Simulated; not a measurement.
Values for one crystal, relaxed and computed with plane-wave PAW PBEsol; other levels are named.

| Item | Result |
|---|---|
| Volume per atom | 35.02 Å³ |
| Band gap | 0.63 eV (indirect) |
| Zone-centre stability | no imaginary mode at Γ |
| Electron effective mass | 0.35, 0.35, 1.7 mₑ (principal values) |
| Static dielectric constant ε0 (ions relaxed, cell fixed) | 11.8 |
| Largest static χ(2) component | 86 pm/V |
| Electronic dielectric constant ε∞ (DFPT) | 7.42 |

Task: Which of these materials gives this?
(A) AlBN2, chalcopyrite
(B) ZnS, NiAs type
(C) BP, P4_2/mnm (B on 4f, P on 4g)
(D) PbS, zinc blende

Result: D, PbS, zinc blende

Space group F-43m (zinc blende). The start of the workflow was typed in or built on a structure type; neither database checked (COD, Materials Project) lists it. It is not the phase usual at ambient conditions (space group No. 225). The PBEsol relaxation kept the symmetry of its start. At this level the phase is mechanically unstable. Spin–orbit coupling is left out wherever it is not named.

Potentials: the earlier of the program's two PAW sets. The files were generated under PBE; for other functionals the program regenerates the frozen cores, and for LDA and PBEsol the local potential too.
